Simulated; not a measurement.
**Energy ranking of MnBr₄ structures**

The calculation used DFT PBE, scalar-relativistic, plane waves, PAW. All cells share a 420 eV cutoff and Γ-centred k meshes spaced at most about 0.3 Å⁻¹ (about 0.25 or finer for metals, 2π included). Spin is collinear.

The zero of energy is the elements' standard structures at the same level; no fitted shifts are applied. The references include crystalline Br.

Temperature and zero-point effects are left out. The comparison covers the computed candidates alone. The k mesh leaves some 4 meV/atom of noise in the energy of each metallic cell. No dispersion correction is applied, so the spacing and binding between layers, chains or molecules are poorly described (Cmmm, I-4m2, P-43m, Fd-3m, I-43m), and this can change margins and order among such cells. In such compounds of Mn a zero gap at this level may well be an artefact, since no Hubbard U is applied. The reference form of Br is held partly by dispersion forces, which this level lacks. The magnetic state reached may not be the lowest.

Invented guesses were relaxed alike, and ends that match in structure, energy and magnetic state were merged. ΔE counts from the first row. Coordination counts Br atoms around Mn (those within 1.25 times the shortest such distance or 1.15 times the sum of covalent radii). The ends were matched against large subsets of the Crystallography Open Database and the Materials Project, so a missing match doesn't prove that a structure is unreported.

```
#       reached from  type and space group  atoms  Å³/atom  coordination  ΔE (meV/atom)  gap on mesh (eV)                                         moments  in databases
1  FeCl4 type (Cmmm)         Cmmm (No. 65)      5     32.8          Mn 6              0              0.00                                parallel, 3.0 μB      no match
2        random cell       I-4m2 (No. 119)      5     57.3          Mn 4             10              0.00                                parallel, 2.7 μB      no match
3        random cell       P-43m (No. 215)      5     42.7          Mn 4             33              0.00                                parallel, 2.7 μB      no match
4        random cell       Fd-3m (No. 227)     10     43.5          Mn 4             36              0.00                                parallel, 2.7 μB      no match
5   H4C type (I-43m)       I-43m (No. 217)      5     50.4          Mn 4             38              0.00                                parallel, 2.7 μB      no match
6  Mn4N type (Pm-3m)       Pm-3m (No. 221)      5     27.2          Mn 6            303              0.00  opposed, unequal moments (Mn +3.9, Br -0.8 μB)      no match
```

The lowest: Space group Cmmm (No. 65), orthorhombic, a = 8.644 Å, b = 10.564 Å, c = 3.595 Å. Mn has 6 Br at 2.39–2.51 Å; Br on a site of symmetry 2mm is surrounded by 1 Mn at 2.39 Å; Br on a site of symmetry m2m has 2 Mn at 2.51 Å. Its energy over the elements is −0.48 eV/atom. Whether it is stable depends on the other phases of the system, which aren't compared here. An observed structure of this formula, if there is one, may be missing.

Space group Cmmm (No. 65). a = 8.644 Å, b = 10.564 Å, c = 3.595 Å, α = 90.00°, β = 90.00°, γ = 90.00°
| atom | site | symmetry | x | y | z |
| --- | --- | --- | --- | --- | --- |
| Mn | 2c | mmm | 0.5000 | 0.0000 | 0.5000 |
| Br | 4h | 2mm | 0.7763 | 0.0000 | 0.5000 |
| Br | 4i | m2m | 0.5000 | 0.8341 | 0.0000 |

The second: Space group I-4m2 (No. 119), tetragonal, a = 7.469 Å, c = 10.274 Å. Around Mn lie 4 Br at 2.27 Å; Br is surrounded by 1 Mn at 2.27 Å. Counting Br atoms around Mn, the first has Mn 6 and the second has Mn 4. Cells relaxed within their symmetry can be saddle points. Some structure types and database cells were kept out of the candidates from the start, so a known form may be missing.
